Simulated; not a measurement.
Cell and atoms are relaxed with the symmetry kept. Start:

```
Mn V
1.0
     0.00000    2.92655    2.92655
     2.92655    0.00000    2.92655
     2.92655    2.92655    0.00000
Mn V
1 3
Direct
  0.50000 0.50000 0.50000
  0.75000 0.75000 0.75000
  0.25000 0.25000 0.25000
  0.00000 0.00000 0.00000
```

Method: DFT PBE+D3(BJ), scalar-relativistic, plane waves, PAW.

Settings: cutoff 420 eV, Γ-centred mesh 12×12×12 on the computed 4-atom cell, Gaussian smearing of 0.10 eV; no spin polarisation.

Question: What does it relax to?

Answer: The volume drops by 0.48 Å³/atom to 12.06 Å³/atom, and the energy falls by 12.4 meV/atom. Final structure:
Space group Fm-3m (No. 225). a = 5.778 Å, b = 5.778 Å, c = 5.778 Å, α = 90.00°, β = 90.00°, γ = 90.00°
```csv
atom,site,symmetry,x,y,z
Mn,4b,m-3m,0.5000,0.0000,0.0000
V,8c,-43m,0.2500,0.2500,0.7500
V,4a,m-3m,0.0000,0.0000,0.0000
```

Spin polarisation was left out, and a magnetic state may lie lower.

Cost: 1 run of about 0.39 core-minutes, on Arm Neoverse V2 (shared hosts).